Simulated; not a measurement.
## Field gradients of MgNb4VO12 from run to run

Cell of run 1: a Materials Project structure (computed, not necessarily an observed phase), atoms as given.

```cif
data_structure
_symmetry_space_group_name_H-M 'P 1'
_symmetry_Int_Tables_number 1
_cell_length_a 5.2817
_cell_length_b 5.6541
_cell_length_c 7.7698
_cell_angle_alpha 94.360
_cell_angle_beta 90.761
_cell_angle_gamma 90.089
_cell_volume 231.34
loop_
_atom_site_label
_atom_site_type_symbol
_atom_site_fract_x
_atom_site_fract_y
_atom_site_fract_z
_atom_site_occupancy
Mg1 Mg 0.49963 0.86972 0.29525 1
Nb2 Nb 0.00308 0.00197 0.02018 1
Nb3 Nb 0.50112 0.45120 0.49498 1
Nb4 Nb 0.00809 0.99007 0.51713 1
Nb5 Nb 0.50467 0.48279 0.99047 1
V6 V 0.00081 0.59716 0.70753 1
O7 O 0.28701 0.76015 0.56034 1
O8 O 0.13072 0.96608 0.27590 1
O9 O 0.30154 0.17638 0.98510 1
O10 O 0.17492 0.29218 0.58284 1
O11 O 0.79329 0.25783 0.06752 1
O12 O 0.40977 0.49722 0.26725 1
O13 O 0.63817 0.46154 0.76083 1
O14 O 0.19812 0.65344 0.94354 1
O15 O 0.78440 0.67396 0.47827 1
O16 O 0.69308 0.76799 0.08224 1
O17 O 0.91315 0.95750 0.76831 1
O18 O 0.67031 0.13941 0.44361 1
```

Atoms are numbered from 1 in the order listed; like atoms form one site, named after its first atom.

All runs are DFT with the program (plane waves and PAW, scalar-relativistic unless spin–orbit coupling is named, Γ-centred meshes, Fermi–Dirac smearing where given) in this cell. Start moments of run 1 as typed (μB): 3 on each V, none on the rest.

Run 1: PBE, with a start moment, atoms as given; 420 eV, 6×6×5 k-points, smearing 0.05 eV.
Run 2: r2SCAN, with a start moment, atoms as given; 500 eV, 6×6×5 k-points, smearing 0.05 eV.
Run 3: PBE+U, with a start moment, atoms as given; 420 eV, 6×6×5 k-points, smearing 0.05 eV (U = 3.1 eV on V d).

| run | Nb4 V_zz (η) | O7 V_zz (η) | O17 V_zz (η) | absolute moment (μB) |
| --- | --- | --- | --- | --- |
| 1 | -5.01 (0.89) | -3.98 (0.15) | -2.85 (0.23) | 3.0 |
| 2 | -4.89 (0.95) | -3.90 (0.27) | -2.70 (0.47) | 3.1 |
| 3 | ? | ? | ? | ? |

V_zz in 10²¹ V/m²; 3 of the 18 sets of like atoms are followed.

(1) Estimate the row of run 3.

Results:

(1) Nb4: 4.53 (0.96); O7: -3.54 (0.42); O17: -2.34 (0.75); absolute moment (μB): 3.1. It lies nearest to run 2, from whose tensors on these sites it differs by 0.83 at most (largest principal value of the difference, on Nb4). Taken one at a time, the Hubbard term moves the tensors on these sites by up to 1.13 (largest principal value of the change, on Nb4), the functional (r2SCAN with its higher cutoff) by 0.69 (O17). Without a gap such differences can lie within the error of the k-mesh, so this order isn't firm. On some sites the largest principal value moves to another axis from run to run, and the sign of V_zz can flip with it. On Nb4 η is near 1, so the change of sign is little more than a relabelling of axes.

Without spin–orbit coupling (the program notes it for Nb) the gradients can shift by some per cent, and by up to a factor of two, as the program warns. Semilocal functionals can leave a metal where correlation in the d or f shell opens a gap in the real compound, and that would change the values at and beside Nb and V. The magnetic order is the one that the run reached from its start moments, not necessarily the measured one. For runs 1, 2, 3: All moments are parallel here, as the start or the cell imposes; many such compounds order antiparallel, where fields and spin densities carried over to other atoms largely cancel. In run 2 the program didn't check the stability of the electronic state in full, so a lower one may lie near. In run 2 the gap is small for the k-mesh or the smearing, and small gradients can still move by 0.1 × 10²¹ V/m² or more. In run 1 there is no gap above 0.1 eV, so the gradients can move by 10 % or more with the k-mesh. In runs 1, 2, 3 the atoms aren't at the calculated equilibrium (largest force 0.51, 0.68, 0.56 eV/Å). The cell isn't the equilibrium one in runs 1, 2 (calculated pressure -5, -9 GPa), and the entry's cell may itself be off.

Time and hardware: 3 timed runs behind this (inputs of 18 atoms) took 6.7 to 14 min of wall time each, on 2 threads of Intel Xeon Platinum 8259CL (Skylake/Cascade Lake). Launch command: `dft run input.yaml --threads 2 --pin off --max-ram 5120MiB --backend cpu --events-out ev --progress --plain --runs-dir out`. The hosts were shared, so the times are rough. The program was a development build.
